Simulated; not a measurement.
Input file for the program:

Input:
```yaml
crystal:
  lattice:
    - [7.6070189202, 0.0, 0.0]
    - [0.0, 9.4109042838, 0.0]
    - [0.0, 0.0, 6.1345250697]
  atoms:
    - { symbol: Ge, position: [0.5, 0.0, 0.0] }
    - { symbol: Ge, position: [0.0, 0.5, 0.5] }
    - { symbol: S, position: [0.588086256, 0.2385242127, 0.5] }
    - { symbol: S, position: [0.411913744, 0.7614757873, 0.5] }
    - { symbol: S, position: [0.088086256, 0.2614757873, 0.0] }
    - { symbol: S, position: [0.911913744, 0.7385242127, 0.0] }
    - { symbol: F, position: [0.3610298572, 0.9235456073, 0.2076467224] }
    - { symbol: F, position: [0.6389701428, 0.0764543927, 0.7923532776] }
    - { symbol: F, position: [0.6389701428, 0.0764543927, 0.2076467224] }
    - { symbol: F, position: [0.3610298572, 0.9235456073, 0.7923532776] }
    - { symbol: F, position: [0.8610298572, 0.5764543927, 0.2923532776] }
    - { symbol: F, position: [0.1389701428, 0.4235456073, 0.7076467224] }
    - { symbol: F, position: [0.1389701428, 0.4235456073, 0.2923532776] }
    - { symbol: F, position: [0.8610298572, 0.5764543927, 0.7076467224] }
    - { symbol: F, position: [0.9457874553, 0.8454864732, 0.8140603681] }
    - { symbol: F, position: [0.0542125447, 0.1545135268, 0.1859396319] }
    - { symbol: F, position: [0.0542125447, 0.1545135268, 0.8140603681] }
    - { symbol: F, position: [0.9457874553, 0.8454864732, 0.1859396319] }
    - { symbol: F, position: [0.4457874553, 0.6545135268, 0.6859396319] }
    - { symbol: F, position: [0.5542125447, 0.3454864732, 0.3140603681] }
    - { symbol: F, position: [0.5542125447, 0.3454864732, 0.6859396319] }
    - { symbol: F, position: [0.4457874553, 0.6545135268, 0.3140603681] }
    - { symbol: F, position: [0.6314954519, 0.8403155891, 0.0] }
    - { symbol: F, position: [0.3685045481, 0.1596844109, 0.0] }
    - { symbol: F, position: [0.1314954519, 0.6596844109, 0.5] }
    - { symbol: F, position: [0.8685045481, 0.3403155891, 0.5] }
    - { symbol: F, position: [0.5993067011, 0.8241567132, 0.5] }
    - { symbol: F, position: [0.4006932989, 0.1758432868, 0.5] }
    - { symbol: F, position: [0.0993067011, 0.6758432868, 0.0] }
    - { symbol: F, position: [0.9006932989, 0.3241567132, 0.0] }
kpoints:
  mp_grid: { grid: [4, 3, 5] }
hamiltonian:
  xc: r2scan
  pseudopotentials: { kind: paw }
scf:
  occupations: { method: gaussian, width: 0.01 }
relax:
  f_tol: 0.01
  max_steps: 60
  cell: { stress_tol: 0.015 }
output: { eigenvalues: true }
```

Output (shortened):

```
Pseudopotential: Ge, paw, valence charge 14
Pseudopotential: S, paw, valence charge 6
Pseudopotential: F, paw, valence charge 7
Functional definition: r2SCAN
Crystal: 30 atoms, lattice volume = 439.164 Å³
Basis set: ecut = 500 eV, 11131 PW (Γ), exchange–correlation on 240×288×180 points (64 copies of the dense FFT grid, shifted against one another)
Bands: 140, of which v1, the nominal top of the filled ones, is band 110 counted from 1 (109 counted from 0)
Symmetry: 8 space group operations
Space group: Pnnm (ITA 58), of the structure as read, at distance tolerance 7.6e-5 Å
k-points: 18 of 60
SCF 1 converged in 9 iterations: F = -31655.397727 eV  dr2 = 1.85e-8
relax step   1: F+E_penalty+E_count = -31655.39772686 eV  Δ(F+E_penalty+E_count) = +0.000e0 eV  max|allowed force component| = 1.877e-2 eV/Å  Δτ_max = 0.0000 Å  P = -0.012 GPa  Ω = 439.164 Å³  (9 SCF iters, dr2 threshold 1.00e-7 eV, accepted)
Crystal: 30 atoms, lattice volume = 438.881 Å³
Basis set: ecut = 500 eV, 11123 PW (Γ), exchange–correlation on 240×288×180 points (64 copies of the dense FFT grid, shifted against one another)
SCF 2 converged in 6 iterations: F = -31655.398044 eV  dr2 = 2.28e-9
relax step   2: F+E_penalty+E_count = -31655.39804424 eV  Δ(F+E_penalty+E_count) = -3.174e-4 eV  max|allowed force component| = 1.478e-2 eV/Å  Δτ_max = 0.0015 Å  P = +0.000 GPa  Ω = 438.881 Å³  energy of the carried Pulay correction = +2.523e-4 eV  (6 SCF …
Crystal: 30 atoms, lattice volume = 438.600 Å³
Basis set: ecut = 500 eV, 11115 PW (Γ), exchange–correlation on 240×288×180 points (64 copies of the dense FFT grid, shifted against one another)
SCF 3 converged in 6 iterations: F = -31655.398352 eV  dr2 = 6.79e-9
relax step   3: F+E_penalty+E_count = -31655.39835173 eV  Δ(F+E_penalty+E_count) = -3.075e-4 eV  max|allowed force component| = 2.207e-3 eV/Å  Δτ_max = 0.0032 Å  P = +0.006 GPa  Ω = 438.600 Å³  energy of the carried Pulay correction = +5.027e-4 eV  (6 SCF …
Crystal: 30 atoms, lattice volume = 438.600 Å³
SCF 4 converged in 6 iterations: F = -31655.397867 eV  dr2 = 2.51e-11
relax step   4: F+E_penalty+E_count = -31655.39786732 eV  Δ(F+E_penalty+E_count) = +4.844e-4 eV  max|allowed force component| = 2.182e-3 eV/Å  Δτ_max = 0.0000 Å  P = +0.007 GPa  Ω = 438.600 Å³  stress off target by 1.55e-2 GPa  SCF on the basis re-selected at …
Crystal: 30 atoms, lattice volume = 438.603 Å³
SCF 5 converged in 7 iterations: F = -31655.397877 eV  dr2 = 5.85e-10
relax step   5: F+E_penalty+E_count = -31655.39787726 eV  Δ(F+E_penalty+E_count) = -9.940e-6 eV  max|allowed force component| = 4.049e-3 eV/Å  Δτ_max = 0.0021 Å  P = -0.001 GPa  Ω = 438.603 Å³  energy of the carried Pulay correction = -8.783e-6 eV  (7 SCF …
Crystal: 30 atoms, lattice volume = 438.571 Å³
SCF 6 converged in 9 iterations: F = -31655.397912 eV  dr2 = 1.37e-11
relax step   6: F+E_penalty+E_count = -31655.39791165 eV  Δ(F+E_penalty+E_count) = -3.439e-5 eV  max|allowed force component| = 5.080e-3 eV/Å  Δτ_max = 0.0041 Å  P = -0.002 GPa  Ω = 438.571 Å³  energy of the carried Pulay correction = +9.185e-6 eV  (9 SCF iters, accepted)
Crystal: 30 atoms, lattice volume = 438.571 Å³
SCF 7 converged in 6 iterations: F = -31655.397914 eV  dr2 = 3.05e-12
relax step   7: F+E_penalty+E_count = -31655.39791356 eV  Δ(F+E_penalty+E_count) = -1.918e-6 eV  max|allowed force component| = 5.130e-3 eV/Å  Δτ_max = 0.0000 Å  P = -0.002 GPa  Ω = 438.571 Å³  stress off target by 3.37e-3 GPa  SCF on the basis re-selected at …
SCF converged after 6 iterations
Free energy (F): -31655.397914 eV
Harris-Foulkes:  -31655.397914 eV  (|F-HF|=7.28e-12)
Internal energy: -31655.397914 eV  (E = F + TS)
E sigma→0 (E₀):  -31655.397914 eV
Fermi energy:    2.248842 eV
--- Per-component energies (eV) ---
  E_band       = -2341.247934
  E_kinetic    = 5630.560634
  E_local      = -26354.707421  (includes V_loc(G=0)·N_el)
  E_nonlocal   = 2720.099310
  E_hartree    = 10537.476480
  E_xc         = -2385.420067
  E_vxc        = -3282.088580  (∫ρ·V_xc dr)
  E_paw        = -11394.356247  (= ΣΔE_a)
  E_vpaw       = -2365.160365  (= ΣTr[D̂ρ^β])
  E_aug_tail   = 0.024824  (compensation charges beyond the density's cutoff)
  E_vtau       = 235.070678  (kinetic-family band-sum trace: ∫τ·v_τ [+ j·A + Jᵃ·Aᵃ] dr)
  E_ewald      = -10405.711430
  E_core_change = -3.363995  (= ΣΔE_core)
  E_smearing   =  0.000000  (= −TS)
  E_closure    =  0.000000  (closes the sum)
  Σ components = -31655.397914   (vs F -31655.397914, Δ=0.00e0)
--- Forces (eV/Å), atoms counted from 1 ---
  atom   1  Ge     0.00000000     0.00000000     0.00000000
  atom   2  Ge     0.00000000     0.00000000     0.00000000
  atom   3  S     -0.00512982     0.00107873     0.00000000
  atom   4  S      0.00512982    -0.00107873     0.00000000
  atom   5  S     -0.00512982    -0.00107873     0.00000000
  atom   6  S      0.00512982     0.00107873     0.00000000
  atom   7  F     -0.00058623    -0.00030883     0.00060005
  atom   8  F      0.00058623     0.00030883    -0.00060005
  atom   9  F      0.00058623     0.00030883     0.00060005
  atom  10  F     -0.00058623    -0.00030883    -0.00060005
  atom  11  F     -0.00058623     0.00030883    -0.00060005
  atom  12  F      0.00058623    -0.00030883     0.00060005
  atom  13  F      0.00058623    -0.00030883    -0.00060005
  atom  14  F     -0.00058623     0.00030883     0.00060005
  atom  15  F     -0.00133998    -0.00021407     0.00074440
  atom  16  F      0.00133998     0.00021407    -0.00074440
  atom  17  F      0.00133998     0.00021407     0.00074440
  atom  18  F     -0.00133998    -0.00021407    -0.00074440
  atom  19  F     -0.00133998     0.00021407    -0.00074440
  atom  20  F      0.00133998    -0.00021407     0.00074440
  atom  21  F      0.00133998    -0.00021407    -0.00074440
  atom  22  F     -0.00133998     0.00021407     0.00074440
  atom  23  F     -0.00062532     0.00074156     0.00000000
  atom  24  F      0.00062532    -0.00074156     0.00000000
  atom  25  F     -0.00062532    -0.00074156     0.00000000
  atom  26  F      0.00062532     0.00074156     0.00000000
  atom  27  F     -0.00167225     0.00098271     0.00000000
  atom  28  F      0.00167225    -0.00098271     0.00000000
  atom  29  F     -0.00167225    -0.00098271     0.00000000
  atom  30  F      0.00167225     0.00098271     0.00000000
  max |Σ_I F_I| component: 2.17e-19 eV/Å
--- Stress (GPa, compression-positive) ---
       -0.003373       0.000000       0.000000
        0.000000      -0.001449       0.000000
        0.000000       0.000000      -0.000985
  P = ⅓ Tr σ = -0.0019 GPa (-0.019 kbar)
--- Band table (eV; the first three rows and the last of 18) ---
  k-point 0: bands = ["-28.3652", "-28.3485", "-28.3475", "-28.3325", "-26.1676", "-26.1526", "-26.1508", "-26.1485", "-26.1483", "-26.1326", "-26.1303", "-26.1274", "-24.1642", "-24.1595", "-24.1370", "-24.1368", "-23.1450", "-23.1393", "-23.1253", …
  k-point 1: bands = ["-28.3631", "-28.3487", "-28.3467", "-28.3337", "-26.1667", "-26.1533", "-26.1519", "-26.1499", "-26.1463", "-26.1357", "-26.1297", "-26.1268", "-24.1635", "-24.1597", "-24.1379", "-24.1377", "-23.1436", "-23.1391", "-23.1253", …
  k-point 2: bands = ["-28.3580", "-28.3525", "-28.3422", "-28.3373", "-26.1641", "-26.1593", "-26.1497", "-26.1472", "-26.1468", "-26.1416", "-26.1283", "-26.1270", "-24.1619", "-24.1605", "-24.1393", "-24.1392", "-23.1410", "-23.1393", "-23.1252", …
  k-point 17: bands = ["-28.3531", "-28.3531", "-28.3419", "-28.3419", "-26.1599", "-26.1599", "-26.1531", "-26.1531", "-26.1415", "-26.1415", "-26.1276", "-26.1276", "-24.1610", "-24.1610", "-24.1392", "-24.1392", "-23.1406", "-23.1406", "-23.1252", …
--- Relaxed structure (5 steps of the walk, 5 accepted, 2 SCFs on fresh bases) ---
  F+E_penalty+E_count = -31655.39791356 eV   max|allowed force component| = 5.130e-3 eV/Å   (the final SCF, on the basis selected at the relaxed cell)
  cell:  # Å, volume = 438.5707 Å³
    - [7.590160342609579, 0.0, 0.0]
    - [0.0, 9.424276365733114, 0.0]
    - [0.0, 0.0, 6.131131618700526]
  atoms:
    - { symbol: Ge, position: [0.5, 0.0, 0.0] }
    - { symbol: Ge, position: [0.0, 0.49999999999999994, 0.5] }
    - { symbol: S, position: [0.5873101746171738, 0.23852103444556397, 0.5] }
    - { symbol: S, position: [0.41268982538282617, 0.7614789655544361, 0.5] }
    - { symbol: S, position: [0.08731017461717384, 0.26147896555443606, 0.0] }
    - { symbol: S, position: [0.9126898253828263, 0.7385210344455639, 0.0] }
    - { symbol: F, position: [0.361052636745867, 0.9233111899108644, 0.20767213354183] }
    - { symbol: F, position: [0.6389473632541329, 0.07668881008913567, 0.7923278664581698] }
    - { symbol: F, position: [0.6389473632541329, 0.07668881008913567, 0.20767213354183] }
    - { symbol: F, position: [0.361052636745867, 0.9233111899108644, 0.7923278664581698] }
    - { symbol: F, position: [0.8610526367458671, 0.5766888100891356, 0.29232786645817] }
    - { symbol: F, position: [0.13894736325413304, 0.4233111899108643, 0.7076721335418301] }
    - { symbol: F, position: [0.13894736325413304, 0.4233111899108643, 0.29232786645817] }
    - { symbol: F, position: [0.8610526367458671, 0.5766888100891356, 0.7076721335418301] }
    - { symbol: F, position: [0.9471463381013069, 0.8452278716788145, 0.8139242676780492] }
    - { symbol: F, position: [0.05285366189869296, 0.15477212832118542, 0.18607573232195077] }
    - { symbol: F, position: [0.05285366189869296, 0.15477212832118542, 0.8139242676780492] }
    - { symbol: F, position: [0.9471463381013069, 0.8452278716788145, 0.18607573232195077] }
    - { symbol: F, position: [0.4471463381013071, 0.6547721283211855, 0.6860757323219507] }
    - { symbol: F, position: [0.552853661898693, 0.3452278716788145, 0.3139242676780492] }
    - { symbol: F, position: [0.552853661898693, 0.3452278716788145, 0.6860757323219507] }
    - { symbol: F, position: [0.4471463381013071, 0.6547721283211855, 0.3139242676780492] }
    - { symbol: F, position: [0.6324663126344889, 0.8408043769650397, 0.0] }
    - { symbol: F, position: [0.367533687365511, 0.15919562303496018, 0.0] }
    - { symbol: F, position: [0.13246631263448902, 0.6591956230349602, 0.5] }
    - { symbol: F, position: [0.8675336873655111, 0.34080437696503985, 0.5] }
    - { symbol: F, position: [0.6003659908165351, 0.8244265577981585, 0.5] }
    - { symbol: F, position: [0.39963400918346487, 0.17557344220184137, 0.5] }
    - { symbol: F, position: [0.10036599081653509, 0.6755734422018415, 0.0] }
    - { symbol: F, position: [0.8996340091834649, 0.32442655779815854, 0.0] }
```

Cost: around 14 core-minutes (rough) on shared cores.

The first step of the workflow began from a Materials Project structure, measured or hypothetical; the Crystallography Open Database copy checked does not list it. Whether it is the stable phase at ambient conditions was not checked. Symmetry was held in the r²SCAN relaxation; whether a distortion lowers the energy is not shown. The crystal is a salt of SF₃⁺ and GeF₆²⁻ ions, (SF₃)₂GeF₆, computed without a dispersion correction, which could change the cell somewhat. Scalar-relativistic: spin–orbit coupling is off unless named, which matters more the heavier the elements.

Potentials: the later of the program's two PAW sets.

The program is a plane-wave DFT code.
